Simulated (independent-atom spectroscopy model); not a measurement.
**Angle-resolved photoemission from 1.6 nm ZrO₂ on Si**

Simulated: angle-resolved photoelectron peak ratio of a uniform film on a substrate, with effective attenuation lengths from TPP-2M inelastic mean free paths (nominal band gaps) corrected for elastic scattering by the single-scattering albedo, Dirac-Hartree-Slater cross sections, magic-angle geometry in the dipole approximation. Angles are from the surface normal. Film ZrO₂ (5.67 g/cm³) on Si (2.33 g/cm³), photon energy 1486.7 eV, peaks O 1s (film) and Si 2s (substrate).

Attenuation lengths: 1.56 nm for the film peak in the film, 2.08 nm for the substrate peak in the film and 2.75 nm in the substrate.

The ratio is R = R∞·[1 − exp(−d/(L_f cos θ))]/exp(−d/(L_s cos θ)), with L_f and L_s the first two lengths and R∞ = 1.919 the ratio of the bulk signals, which holds the third.

```
emission angle (°)  film/substrate ratio
                 0                  2.66
                10                  2.72
                20                  2.90
                30                  3.24
                40                  3.87
                45                  4.37
                50                  5.08
                55                  6.13
```
